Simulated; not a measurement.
Molecular dynamics on a 2×2×2 supercell (24 atoms) of BeBr2 (fluorite), relaxed with r2SCAN. Forces come from PBE in a plane-wave code: a Langevin thermostat at fixed volume, 600 K, steps of 2 fs. Spin polarisation is off, nuclei are classical, and the run is far too short for thermal averages. The structure comes from a prototype and may be hypothetical.

```yaml
crystal:
  lattice:
    - [0.0, 6.4765677253, 6.4765677253]
    - [6.4765677253, 0.0, 6.4765677253]
    - [6.4765677253, 6.4765677253, 0.0]
  atoms:
    - { symbol: Be, position: [0.0, 0.0, 0.0] }
    - { symbol: Br, position: [0.125, 0.125, 0.125] }
    - { symbol: Br, position: [0.375, 0.375, 0.375] }
    - { symbol: Be, position: [0.0, 0.0, 0.5] }
    - { symbol: Br, position: [0.125, 0.125, 0.625] }
    - { symbol: Br, position: [0.375, 0.375, 0.875] }
    - { symbol: Be, position: [0.0, 0.5, 0.0] }
    - { symbol: Br, position: [0.125, 0.625, 0.125] }
    - { symbol: Br, position: [0.375, 0.875, 0.375] }
    - { symbol: Be, position: [0.0, 0.5, 0.5] }
    - { symbol: Br, position: [0.125, 0.625, 0.625] }
    - { symbol: Br, position: [0.375, 0.875, 0.875] }
    - { symbol: Be, position: [0.5, 0.0, 0.0] }
    - { symbol: Br, position: [0.625, 0.125, 0.125] }
    - { symbol: Br, position: [0.875, 0.375, 0.375] }
    - { symbol: Be, position: [0.5, 0.0, 0.5] }
    - { symbol: Br, position: [0.625, 0.125, 0.625] }
    - { symbol: Br, position: [0.875, 0.375, 0.875] }
    - { symbol: Be, position: [0.5, 0.5, 0.0] }
    - { symbol: Br, position: [0.625, 0.625, 0.125] }
    - { symbol: Br, position: [0.875, 0.875, 0.375] }
    - { symbol: Be, position: [0.5, 0.5, 0.5] }
    - { symbol: Br, position: [0.625, 0.625, 0.625] }
    - { symbol: Br, position: [0.875, 0.875, 0.875] }
kpoints:
  mp_grid: { grid: [2, 2, 2] }
hamiltonian:
  xc: pbe
scf:
  occupations: { method: fermi_dirac, width: 0.052 }
md:
  ensemble: nvt_langevin
  temperature: 600
  timestep: 2.0
  n_steps: 40
  initial_velocities: maxwell_boltzmann
  seed: 6547
```

Run as `dft run input.yaml --threads 4 --pin off --max-ram 3686MiB --backend cpu --events-out ev --progress --plain --runs-dir out`. Wall time 3.2 min on 4 threads of Arm Neoverse V1 (shared host); peak host memory 1.6 GiB.

Q: How do temperature and energy develop?

A: The temperature starts at 575 K, is lowest at step 1 (528 K, 2 fs) and ends at 1220 K. The free energy ends below that of the starting lattice, which is therefore no minimum: the cell is distorting and heats up. By the last step the atoms have moved 0.97 Å in the root mean square, the drift of the whole cell taken out, 2.30 Å at most.

| step | t (fs) | T (K) | free energy F from step 0 (meV/atom) | kinetic energy (meV/atom) | largest force (eV/Å) |
| --- | --- | --- | --- | --- | --- |
| 0 | 0 | 575 | 0.0 | 74.3 | 0.00 |
| 1 | 2 | 528 | -0.2 | 68.3 | 0.12 |
| 2 | 4 | 564 | -0.9 | 72.9 | 0.24 |
| 3 | 6 | 561 | -2.1 | 72.6 | 0.35 |
| 4 | 8 | 544 | -3.7 | 70.3 | 0.46 |
| 5 | 10 | 574 | -6.0 | 74.2 | 0.58 |
| 6 | 12 | 593 | -9.1 | 76.7 | 0.69 |
| 7 | 14 | 573 | -13.0 | 74.0 | 0.80 |
| 8 | 16 | 578 | -17.6 | 74.8 | 0.88 |
| 9 | 18 | 668 | -23.4 | 86.3 | 0.97 |
| 10 | 20 | 729 | -30.3 | 94.3 | 1.04 |
| 11 | 22 | 845 | -38.5 | 109.2 | 1.10 |
| 12 | 24 | 913 | -48.1 | 118.1 | 1.18 |
| 13 | 26 | 1005 | -59.5 | 129.9 | 1.27 |
| 14 | 28 | 1026 | -72.0 | 132.6 | 1.36 |
| 15 | 30 | 1145 | -85.3 | 148.0 | 1.42 |
| 16 | 32 | 1247 | -99.1 | 161.1 | 1.47 |
| 17 | 34 | 1255 | -112.8 | 162.3 | 1.94 |
| 18 | 36 | 1289 | -125.6 | 166.6 | 2.50 |
| 19 | 38 | 1331 | -137.4 | 172.0 | 3.11 |
| 20 | 40 | 1454 | -149.0 | 187.9 | 3.64 |
| 21 | 42 | 1493 | -160.9 | 192.9 | 3.96 |
| 22 | 44 | 1538 | -173.4 | 198.9 | 3.94 |
| 23 | 46 | 1634 | -186.7 | 211.2 | 3.57 |
| 24 | 48 | 1635 | -200.4 | 211.4 | 2.93 |
| 25 | 50 | 1725 | -214.6 | 223.0 | 2.59 |
| 26 | 52 | 1856 | -229.1 | 239.9 | 2.92 |
| 27 | 54 | 1872 | -241.7 | 241.9 | 3.15 |
| 28 | 56 | 1894 | -250.4 | 244.8 | 4.03 |
| 29 | 58 | 1839 | -253.2 | 237.7 | 4.88 |
| 30 | 60 | 1737 | -249.7 | 224.5 | 5.44 |
| 31 | 62 | 1544 | -242.2 | 199.6 | 5.55 |
| 32 | 64 | 1461 | -236.4 | 188.9 | 6.10 |
| 33 | 66 | 1433 | -236.1 | 185.2 | 6.35 |
| 34 | 68 | 1468 | -240.1 | 189.7 | 5.85 |
| 35 | 70 | 1465 | -245.6 | 189.3 | 4.75 |
| 36 | 72 | 1525 | -249.8 | 197.1 | 3.35 |
| 37 | 74 | 1467 | -250.3 | 189.7 | 2.50 |
| 38 | 76 | 1407 | -247.6 | 181.9 | 2.95 |
| 39 | 78 | 1353 | -244.0 | 174.9 | 3.15 |
| 40 | 80 | 1220 | -241.6 | 157.8 | 2.99 |

Positions (Å) and forces (eV/Å) at step 40:
```
Be  -0.006   1.485  -0.373    -1.452  -0.446   1.401
Br   1.639   1.512   1.629     0.481  -0.296  -0.647
Br   4.849   4.695   4.837     0.365   0.751  -0.014
Be   3.164   0.977   0.176     0.511   1.317   0.061
Br   4.557   4.895   1.573     0.701  -0.666  -1.143
Br   8.021   8.271   4.646     0.021  -0.041   0.435
Be   2.001  -0.037   4.006    -0.091   2.153  -1.838
Br   4.575   1.449   4.914     0.783   0.338  -0.131
Br   8.155   4.969   8.102    -0.619  -0.295   0.370
Be   6.561   3.264   0.988     0.237  -0.498   1.873
Br   8.187   4.879   4.905    -0.412  -2.483   1.607
Br  11.260   7.939   8.093     0.444   1.113  -1.273
Be  -0.256   3.511   5.297     1.185  -1.555  -1.141
Br   1.742   4.688   4.937     0.286   0.417   0.387
Br   4.972   8.194   8.054    -0.583  -0.243  -0.402
Be   3.706   5.482   3.215    -0.183  -0.628   1.383
Br   4.799   8.191   4.746    -0.319  -0.487   0.819
Br   7.710  11.347   8.166    -0.004  -0.034  -0.109
Be   3.402   2.189   6.502    -0.349  -0.668   1.268
Br   4.876   4.798   8.126    -0.089   0.517  -0.778
Br   8.112   8.109  11.474     0.479  -0.171  -0.885
Be   6.569   5.424   6.972    -1.029  -0.317   0.335
Br   8.011   8.162   8.054     0.983   0.604  -1.198
Br  11.520  11.360  11.335    -1.345   1.617  -0.380
```
